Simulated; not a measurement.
A starting guess for Ru:

```
CELL_PARAMETERS angstrom
      2.70000     0.00000     0.00000
     -1.35000     2.33827     0.00000
      0.00000     0.00000     4.27680
ATOMIC_POSITIONS crystal
  Ru 0.33333 0.66667 0.75000
  Ru 0.66667 0.33333 0.25000
```

Problem. What pressure does PBE+D3(BJ) in a plane-wave PAW code find here?

Solution. -1.4 GPa.

Problem. Cell and atoms are relaxed under the start's symmetry. What changes?

Solution. The volume shrinks by 0.4 % and the energy changes by 0 meV/atom; space group P6_3/mmc. Structure at the end of this first relaxation, on a 14×14×8 k-mesh:
```
CELL_PARAMETERS angstrom
      2.69994     0.00000     0.00000
     -1.34997     2.33822     0.00000
      0.00000     0.00000     4.26045
ATOMIC_POSITIONS crystal
  Ru 0.33333 0.66667 0.75000
  Ru 0.66667 0.33333 0.25000
```

Symmetry was held in the PBE+D3(BJ) relaxation. No spin polarisation was allowed. The pairwise dispersion correction was not fitted to metals.

Potentials: the earlier of the program's two PAW sets.
